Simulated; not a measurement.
Problem. Si$_{3}$N$_{4}$ in space group Fd-3m (No. 227; Si on 16c, Si on 8b, N on 32e) is relaxed with PBE in a plane-wave PAW code. What lattice parameters of the conventional cell result?

Solution. a = 7.789 Å.

Problem. Give the free coordinates with the occupied sites.

Solution. In one choice of origin and axes:

```json
[
 {"atom": "Si", "site": "16c", "symmetry": ".-3m", "x": "0.1250", "y": "0.1250", "z": "0.1250"},
 {"atom": "Si", "site": "8b", "symmetry": "-43m", "x": "0.5000", "y": "0.5000", "z": "0.5000"},
 {"atom": "N", "site": "32e", "symmetry": ".3m", "x": "0.3675", "y": "0.3675", "z": "0.3675"}
]
```

Problem. Is it a metal or does it have a gap at this level?

Solution. A gap of 3.34 eV, indirect.

The cell was relaxed with PBE under the symmetry of its start.

Potentials: the earlier of the program's two PAW sets.
